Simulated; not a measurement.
CsCl:
```yaml
crystal:
  lattice:
    - [0.00000, 3.36829, 3.36829]
    - [3.36829, 0.00000, 3.36829]
    - [3.36829, 3.36829, 0.00000]
  atoms:
    - { symbol: Cs, position: [0.00000, 0.00000, 0.00000] }
    - { symbol: Cl, position: [0.50000, 0.50000, 0.50000] }
```

Tensor components refer to the Cartesian frame of this cell.

Q: Give the high-frequency dielectric tensor and the Born effective charge tensors of the independent atoms from DFPT, the unnamed program at the LDA level (PAW).

A: 
ε∞:
```
2.64  0.00  0.00
0.00  2.64  0.00
0.00  0.00  2.64
```
Z* of atom 1 (Cs), rows: field, columns: displacement, in e:
```
1.26  0.00  0.00
0.00  1.26  0.00
0.00  0.00  1.26
```
Z* of atom 2 (Cl), rows: field, columns: displacement, in e:
```
-1.26   0.00   0.00
 0.00  -1.26   0.00
 0.00   0.00  -1.26
```

Space group Fm-3m (rock salt). The first step of the workflow began from a Materials Project structure, measured or hypothetical; the Crystallography Open Database files this formula in space group No. 225, but the cells were not matched. It is not the phase usual at ambient conditions (space group No. 221). Symmetry was held in the LDA relaxation; whether a distortion lowers the energy is not shown. Scalar-relativistic: spin–orbit coupling is off unless named, which matters more the heavier the elements.

Potentials: the earlier of the program's two PAW sets. The files were generated under PBE; for other functionals the program regenerates the frozen cores, and for LDA and PBEsol the local potential too.
